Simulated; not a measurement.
## ScAl3 and its competing phases

Computed with an electronic-structure code, DFT PBE, scalar-relativistic, plane waves, PAW. All cells share a 420 eV cutoff and Γ-centred k meshes spaced at most about 0.3 Å⁻¹ (about 0.25 or finer for metals, 2π included). No spin polarisation.

Energies over the elements count from the elements' standard structures at the same level, with no fitted energy shifts.

Temperature and zero-point effects are left out.

The competitors are the elements and 5 reference phases of this chemical system (from databases or known types: Sc2Al, Sc3Al, ScAl, ScAl2, ScAl3), relaxed at the same level; other known phases may be missing.

The candidate was reached from: LiHg3 type (Fm-3m).

```cif
data_structure
_symmetry_space_group_name_H-M 'P 1'
_symmetry_Int_Tables_number 1
_cell_length_a 4.6690
_cell_length_b 4.6690
_cell_length_c 4.6690
_cell_angle_alpha 60.000
_cell_angle_beta 60.000
_cell_angle_gamma 60.000
_cell_volume 71.97
loop_
_atom_site_label
_atom_site_type_symbol
_atom_site_fract_x
_atom_site_fract_y
_atom_site_fract_z
_atom_site_occupancy
Sc1 Sc 0.00000 0.00000 0.00000 1
Al1 Al 0.25000 0.25000 0.25000 1
Al2 Al 0.75000 0.75000 0.75000 1
Al3 Al 0.50000 0.50000 0.50000 1
```

Problem. Is it stable, and against what?

Solution. Not the lowest form: another structure of the same formula lies lower. Its formation energy is -0.095 eV/atom. The lowest competing phase at this composition is this:

```csv
phase,space group,source,share of atoms,ΔE_f (eV/atom)
ScAl3,Pm-3m (No. 221),Materials Project,1.0000,-0.453
```

The candidate lies 0.36 eV/atom above this phase. The candidate matches no cell in the subsets of the Crystallography Open Database and the Materials Project at hand. The margin is far too high for a likely synthesis. It has the BiF3 (D0_3) type.
